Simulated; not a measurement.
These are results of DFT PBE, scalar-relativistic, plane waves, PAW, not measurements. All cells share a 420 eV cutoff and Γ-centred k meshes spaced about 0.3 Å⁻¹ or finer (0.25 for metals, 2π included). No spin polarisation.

The zero of energy is the elements' standard structures at the same level; no fitted shifts are applied.

These are static total energies at zero pressure. Weakly bound directions are ill-defined at this level, which has no dispersion term (TePt2 Pmma, TePt R-3m). These runs have no spin–orbit coupling, which can matter for Pt and Te. The reference form of Te is held partly by dispersion forces, which this level lacks.

The competitors are the elements and 4 reference phases of this chemical system (from databases or known types: Te2Pt, Te3Pt2, Te4Pt3, TePt), relaxed at the same level; other known phases may be missing.

Question: Find a crystal containing Te and Pt that lies within 0.1 eV/atom of the hull of database phases or under it, and is metallic.

Answer: TePt2, space group Pmma (No. 51), at -0.140 eV/atom against the elements, with no gap on its mesh. Around Te lie 4 Pt at 2.60–2.67 Å; Pt on its first site has 2 Te at 2.67 Å and 8 Pt at 2.82–2.92 Å; Pt on its second site is surrounded by 2 Te at 2.60 Å and 8 Pt at 2.83–3.00 Å.

```cif
data_structure
_symmetry_space_group_name_H-M 'Pmma'
_symmetry_Int_Tables_number 51
_cell_length_a 3.9838
_cell_length_b 4.0202
_cell_length_c 9.2405
_cell_angle_alpha 90.000
_cell_angle_beta 90.000
_cell_angle_gamma 90.000
_cell_volume 148.00
loop_
_atom_site_label
_atom_site_type_symbol
_atom_site_symmetry_multiplicity
_atom_site_Wyckoff_symbol
_atom_site_fract_x
_atom_site_fract_y
_atom_site_fract_z
_atom_site_occupancy
Te1 Te 2 e 0.25000 0.00000 0.69921 1
Pt1 Pt 2 e 0.75000 0.00000 0.89232 1
Pt2 Pt 2 f 0.25000 0.50000 0.87845 1
```

The lowest competing mixture:

```
phase     space group             source  share of atoms  ΔE_f (eV/atom)
   Pt               -            element          0.3333           0.000
 TePt  R-3m (No. 166)  Materials Project          0.6667          -0.334
```

The candidate lies 83 meV/atom above it. The candidate matches no cell in the subsets of the Crystallography Open Database and the Materials Project at hand. It is metastable at best. Phonons aren't part of this comparison. Other answers may fit too; this one was computed.
